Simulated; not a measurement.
Data:

CsSnI₃:
```cif
data_Cs2I6Sn2
_chemical_formula_sum 'Cs2 Sn2 I6'
_space_group_name_H-M_alt 'P 1'
_space_group_IT_number 1
_cell_length_a 8.68958
_cell_length_b 8.68958
_cell_length_c 6.28613
_cell_angle_alpha 90.000
_cell_angle_beta 90.000
_cell_angle_gamma 90.000
loop_
_space_group_symop_operation_xyz
  'x, y, z'
loop_
_atom_site_label
_atom_site_type_symbol
_atom_site_fract_x
_atom_site_fract_y
_atom_site_fract_z
_atom_site_occupancy
Cs1 Cs 0.00000 0.50000 0.00000 1
Cs2 Cs 0.50000 0.00000 0.00000 1
Sn1 Sn 0.50000 0.50000 0.50000 1
Sn2 Sn 0.00000 0.00000 0.50000 1
I1 I 0.79977 0.70023 0.50000 1
I2 I 0.20023 0.29977 0.50000 1
I3 I 0.29977 0.79977 0.50000 1
I4 I 0.70023 0.20023 0.50000 1
I5 I 0.50000 0.50000 0.00000 1
I6 I 0.00000 0.00000 0.00000 1
```

This is the r²SCAN-relaxed structure.

**Question.** All from the unnamed program at the r²SCAN level (PAW), unless another level is named. Predict the Bader charges.

**Answer.** Cs +0.87, Sn +0.97, I -0.62 to -0.61 e.

Space group P4/mbm. The first step of the workflow began from a Materials Project structure, measured or hypothetical; the Crystallography Open Database files this formula in space group No. 127, but the cells were not matched. It is not the phase usual at ambient conditions (space group No. 62). The cell was relaxed with r²SCAN under the symmetry of its start; whether a distortion lowers the energy is not shown. Spin–orbit coupling is left out wherever it is not named.

Potentials: the later of the program's two PAW sets.
